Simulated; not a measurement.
CHF3 on a (110) slab of HfO$_{2}$ (Fm-3m (No. 225)), 4 planes, outer planes HfO2 (top) and HfO2 (bottom), 1 a cell of 36.4 Å², relaxed and still whole (its atoms last):

```
CELL_PARAMETERS angstrom
7.17414 0.00000 0.00000
0.00000 5.07288 0.00000
0.00000 0.00000 25.62091
ATOMIC_POSITIONS crystal
Hf 0.25000 0.50000 0.31225
Hf 0.75000 0.50000 0.31225
O 0.50000 0.75000 0.31225
O 0.00000 0.75000 0.31225
O 0.50000 0.25000 0.31225
O 0.00000 0.25000 0.31225
Hf 0.50000 0.00000 0.38225
Hf 0.00000 0.00000 0.38225
O 0.75000 0.25000 0.38225
O 0.25000 0.25000 0.38225
O 0.75000 0.75000 0.38225
O 0.25000 0.75000 0.38225
Hf 0.74952 0.50156 0.45962
Hf 0.25050 0.50009 0.45938
O 0.99912 0.74802 0.45248
O 0.50065 0.74969 0.45444
O 0.00138 0.25251 0.45414
O 0.49904 0.25365 0.45335
Hf 0.99886 0.99672 0.51491
Hf 0.50188 0.00495 0.51617
O 0.25474 0.24496 0.52634
O 0.74677 0.24232 0.52480
O 0.24358 0.76092 0.52342
O 0.75578 0.75927 0.52428
F 0.22245 0.76333 0.64939
C 0.37548 0.66446 0.62645
F 0.47898 0.54082 0.66220
F 0.48122 0.88394 0.60988
H 0.34027 0.54252 0.59231
```

These are results of DFT PBE+D3(BJ), scalar-relativistic, plane waves, PAW, not measurements. Plane waves to 420 eV, a k mesh through Γ of 2×3×1 on the computed 29-atom cell and Gaussian smearing (0.05 eV); no spin polarisation. The cell repeats along c with a dipole correction in the vacuum.

It binds with 0.59 eV a molecule against the clean slab and the free molecule (no zero-point or thermal terms); its shortest contact is H–O 2.20 Å. Take first-order desorption with no barrier to adsorption, no reaction on the face and an assumed prefactor of 10^13 s⁻¹.

Q: How long does a molecule stay at 473 K?

A: τ = ν⁻¹·exp(E/k_BT) with k_BT = 0.0408 eV: E/k_BT = 14.5, so τ ≈ 2×10^-7 s. At about one hit a site a second (10⁻⁶ mbar) the coverage is near τ × 1 s⁻¹, so a layer needs roughly 5×10^0 mbar.

Q: Where does its peak lie in a desorption experiment heated at 2 K/s?

A: The peak obeys E/(k_B·T_p²) = (ν/β)·exp(−E/k_BT_p). Solving gives T_p ≈ 220 K (E/k_BT_p = 31.2). An error of 0.1 eV in E moves it by about 37 K, and larger molecules have larger prefactors, which lowers it.

Q: Is this physisorption or chemisorption?

A: The tightest contact, F–Hf 2.48 Å, is 1.07 times the sum of covalent radii, and deformation and lateral interaction add up to +0.07 eV. This is chemisorption.

The reference crystal is the fluorite-type form of HfO2, which isn't its usual structure.

Wall time of the runs, where recorded: PBE+D3(BJ) cell relaxation (3 atoms), 2.6 s; PBE+D3(BJ) single point (3 runs, 5 to 29 atoms), 2.9 to 42 s each; PBE+D3(BJ) relaxation (4 runs, 5 to 29 atoms), 15 s to 26 min each. They ran on 4 threads of various Arm Neoverse and Intel Xeon processors. Launch command of the longest: `dft run input.yaml --threads 4 --pin off --max-ram 10240MiB --backend cpu --events-out ev --progress --plain --runs-dir out`. Each time covers all that its run computed. The hosts were shared with other jobs. The program was a development build.
